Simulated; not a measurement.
The relaxed structure here is a generated cell of MgB2: the first start was made by placing the elements on the sites of a structure type, and the end was not matched to a known phase here, so it may be hypothetical. Known forms of MgB2 include space group No. 191.

One stationary structure of MgB2. These are PBEsol (plane waves to 420 eV, PAW, scalar-relativistic) values and carry that method's errors.

```xyz
12
Lattice="2.3649 -4.3541 0.0000 2.3649 4.3541 0.0000 0.0000 0.0000 6.1620" Properties=species:S:1:pos:R:3 pbc="T T T"
B      2.3649     0.5083     4.6215
B      2.3649    -0.5083     1.5405
B      3.1728     0.0000     3.0810
B      1.5570     0.0000     0.0000
B      3.9831    -0.8862     1.8845
B      0.7466    -0.8862     1.1965
B      3.9831     0.8862     4.2775
B      0.7466     0.8862     4.9655
Mg     3.7039     1.3163     0.4537
Mg     1.0259     1.3163     2.6273
Mg     3.7039    -1.3163     5.7083
Mg     1.0259    -1.3163     3.5347
```

### Question
Find the space group and the Wyckoff positions (tolerance 0.01 Å).

### Answer
Space group C222₁ (No. 20); a = 4.730 Å, b = 8.708 Å, c = 6.162 Å, α = 90.00°, β = 90.00°, γ = 90.00°

```csv
atom,site,symmetry,x,y,z
B,4b,.2.,0.0000,0.5584,0.2500
B,4a,2..,0.6708,0.0000,0.0000
B,8c,1,0.1579,0.1018,0.3058
Mg,8c,1,0.2831,0.3488,0.4264
```

### Question
Give the shortest distances between elements (the closest pairs, up to four, under 3.6 Å).

### Answer
B–B 1.64 Å; B–Mg 2.35 Å; Mg–Mg 2.78 Å.

- Volume per atom = 10.57 Å³
- Density = 2.40 g/cm³
- Band gap = zero (metallic)
- Density of states at the Fermi level = about 0.14 states/eV/atom (0.05 eV Fermi–Dirac broadening, 9×9×6 k-mesh)

No spin polarisation in the result.

The run could not lose the symmetry of its start: the end is stationary, and may be a saddle point rather than a minimum.
